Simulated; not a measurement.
In the unnamed program at the r²SCAN+D4 level (PAW), Tl in the dhcp (α-La type) structure (P6_3/mmc) relaxes to a = 3.474 Å, c = 11.246 Å. Tl on 2a has 12 nearest neighbours from 3.45 Å (cuboctahedral); Tl on 2c has 12 nearest neighbours from 3.45 Å (anticuboctahedral).

Electronic character: metallic (no gap).

The first step of the workflow began from a Materials Project structure, measured or hypothetical. Its sites differ from those of the usual phase in this space group: another stacking or structure type. Symmetry was held in the r²SCAN+D4 relaxation; whether a distortion lowers the energy is not shown. The pairwise dispersion correction was not fitted to metals. Axis ratios of metals converge slowly with the k-mesh, so a and c are less sure than the volume. Scalar-relativistic: spin–orbit coupling is off unless named, which matters more the heavier the elements.

Potentials: the later of the program's two PAW sets.
